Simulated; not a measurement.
Problem. Name crystals whose computed values (DFT-PBE with PAW potentials) fall in these windows: ε0 9.0 to 13; highest Γ mode, no LO–TO term (cm⁻¹) 860 to 1100; B₀ by P(V) fit (GPa) 170 to 250.

Solution. 

```
crystal             ε0  highest Γ mode, no LO–TO term (cm⁻¹)  B₀ by P(V) fit (GPa)
----------------  ----  ------------------------------------  --------------------
SiC, 6H polytype  10.5                                   921                   213
```
Others may fit too.

6H is one of the common polytypes of SiC at ambient conditions. The cell was relaxed under the symmetry of its start.

Potentials: the later of the program's two PAW sets.
